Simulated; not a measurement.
GdAl3:
```
CELL_PARAMETERS angstrom
      6.35625     0.00000     0.00000
     -3.17812     5.50467     0.00000
      0.00000     0.00000     4.54758
ATOMIC_POSITIONS crystal
  Gd 0.66667 0.33333 0.00000
  Gd 0.33333 0.66667 0.50000
  Al 0.85578 0.14422 0.50000
  Al 0.14422 0.85578 0.00000
  Al 0.71155 0.85578 0.00000
  Al 0.28845 0.14422 0.50000
  Al 0.85578 0.71155 0.50000
  Al 0.14422 0.28845 0.00000
```
The run started spin-polarised and ended antiferromagnetic, with the moments of the cell's two Gd atoms antiparallel.

Relaxed with r²SCAN. Special points in fractions of this cell's reciprocal vectors: Γ (0.000, 0.000, 0.000); M (0.500, 0.000, 0.000); K (0.333, 0.333, 0.000); A (0.000, 0.000, 0.500); L (0.500, 0.000, 0.500); H (0.333, 0.333, 0.500).

List the band energies nearest the Fermi level at these points for plane-wave PAW r²SCAN.

In eV from the Fermi level; about four levels below and three above (degenerate sets whole), none deeper than 8.9 eV; points with the same levels are listed once.

```
k                      below                above
---  -----------------------  -------------------
Γ ↑  -3.00 -1.36 -0.48 -0.48  0.24 0.24 0.74 0.74
M ↑  -1.39 -1.25 -0.88 -0.73       1.26 1.57 1.75
K ↑  -1.11 -1.02 -0.88 -0.43       1.30 1.43 1.56
A ↑  -2.12 -2.12 -2.04 -2.04       1.30 1.78 1.92
L ↑  -1.43 -1.31 -0.38 -0.14       1.12 1.41 1.61
H ↑  -1.50 -1.42 -0.54 -0.53       0.75 1.34 1.55
```

Space group P6_3/mmc. The first step of the workflow began from a Materials Project structure, measured or hypothetical; the Crystallography Open Database copy checked does not list it. Whether it is the stable phase at ambient conditions was not checked. The r²SCAN relaxation kept the symmetry of its start, as lowered by the spin order; whether a distortion lowers the energy is not shown. The final state is antiferromagnetic, chosen from 5 collinear starts compared on coarse meshes (ties went to the first, and starts can fall back to one state), not a proven ground state. The 4f shell is in the valence, and the state reached may lie above the lowest one. Other orbital occupations within this spin state were not tried. No Hubbard U is applied. Point labels and valley counts follow the cell and symmetry of the run, lower than the named group. Spin–orbit coupling is left out wherever it is not named.

Potentials: the later of the program's two PAW sets.
